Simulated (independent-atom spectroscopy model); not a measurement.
Calculated by the mixture rule from the Elam, Ravel and Sieber tables (narrow beam).

Problem. What fraction of a narrow beam of 69.1 keV photons passes 0.20 mm of ThPSe (density 8.076 g/cm³)?

Solution. The formula mass is 341.9 g/mol (xraylib weights).

| element | atoms | mass fraction | μ/ρ (cm²/g) | product |
| --- | --- | --- | --- | --- |
| Th | 1 | 0.6785 | 4.596 | 3.118 |
| P | 1 | 0.0906 | 0.2805 | 0.02541 |
| Se | 1 | 0.2309 | 1.600 | 0.3694 |

The sum is μ/ρ = 3.513 cm²/g, so μ = 28.37 cm⁻¹ and the transmission is exp(−μt) = 0.567.
